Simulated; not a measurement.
Sc6Al16Ru7 — coordination and ²⁷Al quadrupole coupling

Cell: a Materials Project structure (computed, not necessarily an observed phase), taken as it stands.

```cif
data_Sc6Al16Ru7
_symmetry_space_group_name_H-M 'Fm-3m'
_symmetry_Int_Tables_number 225
_cell_length_a 12.3741
_cell_length_b 12.3741
_cell_length_c 12.3741
_cell_angle_alpha 90.000
_cell_angle_beta 90.000
_cell_angle_gamma 90.000
loop_
_atom_site_label
_atom_site_type_symbol
_atom_site_symmetry_multiplicity
_atom_site_Wyckoff_symbol
_atom_site_fract_x
_atom_site_fract_y
_atom_site_fract_z
Sc Sc 24 e 0.5000 0.5000 0.7101
Al7 Al 32 f 0.6205 0.6205 0.8795
Al15 Al 32 f 0.3363 0.3363 0.6637
Ru23 Ru 4 a 0.0000 0.0000 0.0000
Ru24 Ru 24 d 0.2500 0.2500 0.0000
```

One atom of each set is listed; the run and its k-mesh use a cell of 29 atoms with edges of 8.75, 8.75, 8.75 Å.

Level of theory: DFT, r2SCAN, plane waves and PAW, scalar-relativistic, 500 eV cutoff, Γ-centred 5×5×5 k-points, Fermi–Dirac smearing 0.05 eV.

Q(²⁷Al) = 146.6 mb.

Problem. Order the Al environments from the weakest to the strongest quadrupole coupling.
A. Al15: 3 Ru at 2.53 Å, 6 Al at 2.78–3.02 Å, 3 Sc at 2.92 Å
B. Al7: 4 Ru at 2.58–2.71 Å, 6 Al at 2.78–2.98 Å, 3 Sc at 2.97 Å

Solution. B (0.367 MHz, η = 0.00), A (12.4 MHz, η = 0.00).

An axis of threefold or higher order runs through Al7 and Al15, so V_zz lies along it and η is zero.

The run finds no gap above 0.1 eV (a metal, or nearly one), so the gradients can move by 10 % or more with the k-mesh. Without spin–orbit coupling (the program notes it for Ru) the gradients can shift by some per cent, and by up to a factor of two, as the program warns. With these PAW files V_zz is typically within 2 to 3 % of all-electron values, but misses above 10 % occur on Al.

Time and hardware: the run behind this (29 atoms in its input) took 64 s on one thread of Intel Xeon 6975P-C (Granite Rapids). Launch command: `dft run input.yaml --threads 1 --pin off --max-ram 2560MiB --backend cpu --events-out ev --progress --plain --runs-dir out`. The host was shared with other jobs. The program was a development build.
